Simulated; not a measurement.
LiTaO3:
```cif
data_Li2O6Ta2
_chemical_formula_sum 'Li2 Ta2 O6'
_space_group_name_H-M_alt 'P 1'
_space_group_IT_number 1
_cell_length_a 5.47332
_cell_length_b 5.47332
_cell_length_c 5.47332
_cell_angle_alpha 55.972
_cell_angle_beta 55.972
_cell_angle_gamma 55.972
loop_
_space_group_symop_operation_xyz
  'x, y, z'
loop_
_atom_site_label
_atom_site_type_symbol
_atom_site_fract_x
_atom_site_fract_y
_atom_site_fract_z
_atom_site_occupancy
Li1 Li 0.28272 0.28272 0.28272 1
Li2 Li 0.78272 0.78272 0.78272 1
Ta1 Ta 0.99972 0.99972 0.99972 1
Ta2 Ta 0.49972 0.49972 0.49972 1
O1 O 0.61569 0.22495 0.86511 1
O2 O 0.22495 0.86511 0.61569 1
O3 O 0.86511 0.61569 0.22495 1
O4 O 0.11569 0.36511 0.72495 1
O5 O 0.72495 0.11569 0.36511 1
O6 O 0.36511 0.72495 0.11569 1
```

Relaxed with r²SCAN.

Problem. Give the optical modes at the zone centre with their infrared and Raman activity from DFPT, the unnamed program at the r²SCAN level (PAW).

Solution. Transverse frequencies, without the LO–TO term; a row sums one degenerate level.

```csv
ω (cm⁻¹),degeneracy,IR ((D/Å)²/amu),Raman (Å⁴/amu),activity,symmetry
144,2,45.41,44,IR+Raman,E
182,1,0.00,0,silent,A2
204,2,0.60,22,IR+Raman,E
213,1,58.30,220,IR+Raman,A1
256,2,30.71,6.5,IR+Raman,E
265,1,0.19,25,IR+Raman,A1
294,1,0.00,0,silent,A2
315,2,28.26,72,IR+Raman,E
368,1,0.97,24,IR+Raman,A1
368,2,30.83,13,IR+Raman,E
383,2,3.00,60,IR+Raman,E
389,1,0.00,0,silent,A2
461,1,0.00,0,silent,A2
462,2,2.32,50,IR+Raman,E
586,2,86.99,140,IR+Raman,E
596,1,52.07,680,IR+Raman,A1
668,2,0.57,33,IR+Raman,E
917,1,0.00,0,silent,A2
```

Problem. How high does the top mode go among those that the LO–TO term moves?

Solution. 848 cm⁻¹ for q along x, 848 cm⁻¹ for q along y, 850 cm⁻¹ for q along z.

Space group R3c. Symmetry was held in the r²SCAN relaxation; of distortions, only those at the zone centre were tested. The run is not spin-polarised. Scalar-relativistic: spin–orbit coupling is off unless named, which matters more the heavier the elements.

Potentials: the later of the program's two PAW sets.
